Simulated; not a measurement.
Q: TlF in space group Pbcm (No. 57; Tl on 4d, F on 4d) is relaxed with the unnamed program at the r²SCAN+D4 level (PAW). What lattice parameters of the conventional cell result?

A: a = 6.173 Å, b = 5.612 Å, c = 5.191 Å.

Q: Give the free coordinates with the occupied sites.

A: In one choice of origin and axes:

```json
[
 {"atom": "Tl", "site": "4d", "symmetry": "..m", "x": "0.7481", "y": "0.0061", "z": "0.2500"},
 {"atom": "F", "site": "4d", "symmetry": "..m", "x": "0.1390", "y": "0.0724", "z": "0.2500"}
]
```

Q: Is it a metal or does it have a gap at this level?

A: A gap of 3.45 eV, indirect.

The first step of the workflow began from a Materials Project structure, measured or hypothetical; the Crystallography Open Database files this formula in space group No. 57, but the cells were not matched. Its standing as an ambient phase is unchecked. The cell was relaxed with r²SCAN+D4 under the symmetry of its start; its stability against distortions is not shown here. Spin–orbit coupling is left out wherever it is not named.

Potentials: the earlier of the program's two PAW sets.
